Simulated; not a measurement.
# CmGe₃ (AuCu3-type structure)

Method: PBE, scalar-relativistic; collinear spin; PAW, 420 eV, 8×8×8 k-mesh, Gaussian smearing of 0.05 eV; PAW files: the program's generated set soft_2.

```
CELL_PARAMETERS angstrom
4.31587 0.00000 0.00000
0.00000 4.31587 0.00000
0.00000 0.00000 4.31587
ATOMIC_POSITIONS crystal
Cm 0.00000 0.00000 0.00000
Ge 0.00000 0.50000 0.50000
Ge 0.50000 0.50000 0.00000
Ge 0.50000 0.00000 0.50000
```

This is a trial structure made by placing the elements on a prototype's sites, so it needn't be the stable form.

The geometry is fixed. Moments are started on Cm in several ways. q is the propagation vector of an order in a doubled cell, in units of this cell's reciprocal vectors; doubled cells take an equivalent mesh or are counted from a ferromagnetic run in the same cell, unless said otherwise. Energies count from the first row, the state in which the cell was relaxed.

The starts:
- ferromagnetic
- no spin polarisation
- antiparallel, q = (0, 0, 1/2)
- antiparallel, q = (0, 1/2, 1/2)
- antiparallel, q = (1/2, 1/2, 1/2)

Question: Which start ends lowest?

Answer: Lowest: antiparallel, q = (0, 0, 1/2).

```tsv
start	largest typed moment (μB)	ΔE (meV/atom)	gap on the mesh (eV)	P (GPa)	final spin moments (μB)
ferromagnetic	7.04	0.0	metal	0.0	Cm 6.40; Ge -0.08
no spin polarisation	0.00	968.4	metal	-8.5	none
antiparallel, q = (0, 0, 1/2)	7.00	-3.3	metal	0.0	Cm 6.48, -6.48; Ge -0.07, 0.07
antiparallel, q = (0, 1/2, 1/2)	7.00	1.8	metal	0.1	Cm 6.47, -6.47
antiparallel, q = (1/2, 1/2, 1/2)	7.00	6.1	metal	0.3	Cm 6.45, -6.45
```

The next distinct energy lies only 3.3 meV/atom above the lowest at one geometry; relaxing each state, or a finer mesh, could change the order.

The program warned that a state may lie lower still than the lowest row, perhaps of another order.

The program noted a lower state or an instability beside: antiparallel, q = (1/2, 1/2, 1/2). The lower rows of the table may be what it saw.

The row without spin polarisation prices the pairing of the open shell's electrons, not a magnetic ordering energy.

Only orders that fit these small cells were tried, so the real crystal's order may be another.

Without a U the 5f levels of Cm lie too near the Fermi level, so their share of the states there, and what hangs on it, is overstated. Spin–orbit coupling, which matters for such heavy elements, is left out. Site moments are of spin, integrated over atomic spheres.

The state of the open shells isn't shown to be the lowest.

Timing: 7 of the runs behind this (inputs of 4 to 8 atoms) took 5.8 s to 6.1 min of wall time each (median 41 s), on 2 threads of Arm Neoverse N1. Launch command: `dft run input.yaml --threads 2 --pin off --max-ram 3072MiB --backend cpu --events-out ev --progress --plain --runs-dir out`. The hosts were shared with other jobs. The program was a development build.
